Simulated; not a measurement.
Problem. Monolayer HfMo$_{2}$C$_{2}$O$_{2}$ (ordered double-metal MXene-type, P-3m1 in the vacuum cell, 7 atoms) is relaxed with r²SCAN+D4 (plane waves, PAW). What in-plane lattice and thickness result?

Solution. a = 2.996 Å; 7.71 Å between the outermost nuclei.

Electronic character: no gap, with almost no states at the Fermi level. Work function: 6.62 eV. Gap with spin–orbit coupling: about 0.15 eV on the mesh and path.

The layer was typed in or built on a layer type; whether it exists free-standing was not checked. The r²SCAN+D4 relaxation kept the symmetry of its start; whether a distortion lowers the energy is not shown. The run is not spin-polarised. No Hubbard U is applied. A small band overlap can be real or an error of a semilocal functional. Scalar-relativistic: spin–orbit coupling is off unless named, which matters more the heavier the elements.

Potentials: the later of the program's two PAW sets.
